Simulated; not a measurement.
K$_{3}$Sb:
```xyz
4
Lattice="0.0000 4.2780 4.2780 4.2780 0.0000 4.2780 4.2780 4.2780 0.0000" Properties=species:S:1:pos:R:3 pbc="T T T"
K      4.2780     4.2780     4.2780
K      6.4170     6.4170     6.4170
K      2.1390     2.1390     2.1390
Sb     0.0000     0.0000     0.0000
```

This is the PBE-relaxed structure.

Question: All from PBE (plane waves, PAW), unless another level is named. Give the formation energy from the elements (no fitted shifts).

Answer: -0.39 eV/atom.

Question: Next, the electron effective mass?

Answer: 0.11 mₑ (isotropic).

Question: Next, the hole effective mass, band 1 of 3 at the edge?

Answer: 9.4 along [100], 9.4 along [110], 5.5 along [111] (mₑ).

Question: What about the valence-band maximum?

Answer: at Γ.

Question: Next, the weight of the valence-edge state by species (Voronoi cells)?

Answer: Sb 73 %, K 27 %.

Space group Fm-3m. The workflow started from a Materials Project entry (that database holds measured and hypothetical structures alike); the Crystallography Open Database files this formula in space group No. 225, but the cells were not matched. Whether it is the stable phase at ambient conditions was not checked. The PBE relaxation kept the symmetry of its start; whether a distortion lowers the energy is not shown. The references are the lowest solids computed at this level, not always the standard phases. Spin–orbit coupling is left out wherever it is not named.

Potentials: the later of the program's two PAW sets.

Edges and masses are those of Kohn–Sham bands, whose gap is no quasiparticle gap.
